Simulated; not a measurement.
Phonons of ZrSnTe (space group P4/nmm) at Γ, X = (0.5, 0.0, 0.0), M = (0.5, 0.5, 0.0), Z = (0.0, 0.0, 0.5).

ZrSnTe (space group P4/nmm)

```xyz
6
Lattice="4.0124 0.0000 0.0000 0.0000 4.0124 0.0000 0.0000 0.0000 8.6174" Properties=species:S:1:pos:R:3 pbc="T T T"
Zr     2.0062     0.0000     2.2790
Zr     0.0000     2.0062     6.3384
Sn     0.0000     0.0000     0.0000
Sn     2.0062     2.0062     0.0000
Te     2.0062     0.0000     5.3299
Te     0.0000     2.0062     3.2875
```

The numbers are results of LDA (plane waves to 420 eV, PAW, scalar-relativistic), not measurements. DFPT wavenumbers on a 12×12×6 k mesh, in cm⁻¹ and rounded to 5; i marks imaginary ones, q is in fractions of the reciprocal vectors of the cell shown, and the three acoustic modes at Γ are left out. At this level ZrSnTe has no gap: its filled and empty bands overlap by about 0.2 eV. Spin-orbit coupling is left out, though Te is heavy. This structure of ZrSnTe comes from the Materials Project and wasn't matched to a measured cell, so whether it has been observed is unchecked. ZrSnTe is run without spin polarisation. ZrSnTe was relaxed with its symmetry unable to fall.

| q | wavenumbers (cm⁻¹) |
|---|---|
| Γ | 85 (×2), 95 (×2), 110, 135, 140, 160 (×2), 165 (×2), 200, 200 (×2), 220 |
| X = (0.5, 0.0, 0.0) | 95 (×2), 110 (×2), 115 (×2), 130 (×2), 135 (×2), 165 (×2), 170 (×2), 175 (×2), 200 (×2) |
| M = (0.5, 0.5, 0.0) | 70 (×2), 80 (×2), 115 (×2), 120 (×2), 120 (×2), 175 (×2), 175 (×2), 180 (×2), 225 (×2) |
| Z = (0.0, 0.0, 0.5) | 45 (×2), 55 (×2), 85, 90, 105 (×2), 110, 140, 150 (×2), 170 (×2), 200 (×2), 210, 215 |

The structure shows no imaginary mode at these points (lowest 45 cm⁻¹ at Z = (0.0, 0.0, 0.5)); other wave vectors were not tested.

Highest mode: 225 cm⁻¹ at M = (0.5, 0.5, 0.0).
